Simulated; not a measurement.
## AcBi in the CsCl-type structure

Computed with an electronic-structure code (plane waves, PAW, 600 eV cutoff): PBE, scalar-relativistic, no spin polarisation, 8×8×8 k-mesh, Gaussian smearing of 0.05 eV. The datasets are the program's generated set soft_2.

```xyz
2
Lattice="4.1836 0.0000 0.0000 0.0000 4.1836 0.0000 0.0000 0.0000 4.1836" Properties=species:S:1:pos:R:3 pbc="T T T"
Ac    0.0000    0.0000    0.0000
Bi    2.0918    2.0918    2.0918
```

This is a trial structure made by placing the elements on a prototype's sites, so it needn't be the stable form.

The cell above was scaled in volume, its shape and atoms being fixed by the lattice's symmetry. Energies are counted from the cell above.

```json
{"V (Å³/atom)": "34.60", "ΔE (meV/atom)": "17.5", "P (GPa)": "2.9"}
{"V (Å³/atom)": "35.15", "ΔE (meV/atom)": "9.0", "P (GPa)": "2.0"}
{"V (Å³/atom)": "35.88", "ΔE (meV/atom)": "2.2", "P (GPa)": "1.0"}
{"V (Å³/atom)": "36.61", "ΔE (meV/atom)": "0.0", "P (GPa)": "0.0"}
{"V (Å³/atom)": "37.35", "ΔE (meV/atom)": "2.0", "P (GPa)": "-0.9"}
{"V (Å³/atom)": "38.08", "ΔE (meV/atom)": "7.8", "P (GPa)": "-1.6"}
{"V (Å³/atom)": "39.18", "ΔE (meV/atom)": "22.7", "P (GPa)": "-2.7"}
{"V (Å³/atom)": "40.27", "ΔE (meV/atom)": "43.9", "P (GPa)": "-3.5"}
```

Question: What do the points give for the equilibrium volume, the bulk modulus and its pressure derivative (third-order Birch–Murnaghan)?

Answer: V0 = 36.61 Å³/atom, B0 = 46 GPa, B0′ = 4.5.

B0·V0 = 45.7 GPa × 36.61 Å³ = 10.44 eV/atom sets the scale: near the minimum ΔE ≈ ½ B0 V0 x², with x = V/V0 − 1, and a pressure of 0.5 GPa squeezes the volume by about 1 %. At the ends of the curve: x = −5.5 % predicts 15.8 meV/atom and the run gives 17.5; x = +10.0 % predicts 52.2 meV/atom and the run gives 43.9. The curve is steeper than the parabola on the compressed side and flatter on the expanded side: the bulk modulus rises with pressure.

Spin–orbit coupling, which matters for such heavy elements, is left out. The run is a metal.

Timing: 8 of the runs behind this (PBE single point; inputs of 2 atoms) needed 10 to 49 s of wall time each (median 13 s), on 2 threads (processor not recorded). Launch command: `dft run input.yaml --threads 2 --pin off --max-ram 2662MiB --backend cpu --events-out ev --progress --plain --runs-dir out`. The program was a development build.
